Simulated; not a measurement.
Q: Each is relaxed and computed with an electronic-structure code at the PBE level (PAW). Which is the only metal?
A. HfGe, I4_1md (Hf on 4a, Ge on 4a)
B. BaHfO3, cubic perovskite
C. GeS2, R-3m (Ge on 3a, S on 6c)
D. HfS2, rutile

A: A, HfGe, I4_1md (Hf on 4a, Ge on 4a). HfGe: metal; HfS2: gap 0.44 eV; BaHfO3: gap 3.62 eV (indirect); GeS2: gap 0.67 eV (indirect). Constructed cells (a structure type filled with these elements, in neither database checked): HfGe, I4_1md (Hf on 4a, Ge on 4a); HfS2, rutile; GeS2, R-3m (Ge on 3a, S on 6c). Weakly bound layers, chains or molecules computed without a dispersion correction, so cells and soft constants are ill determined: GeS2, R-3m (Ge on 3a, S on 6c). All cells were relaxed under the symmetry of their starts (and spin orders); stability against distortions was not tested throughout. Rows with no word on spin ran without spin polarisation. Scalar-relativistic: spin–orbit coupling is off unless named, which matters more the heavier the elements.

Potentials: the later of the program's two PAW sets.
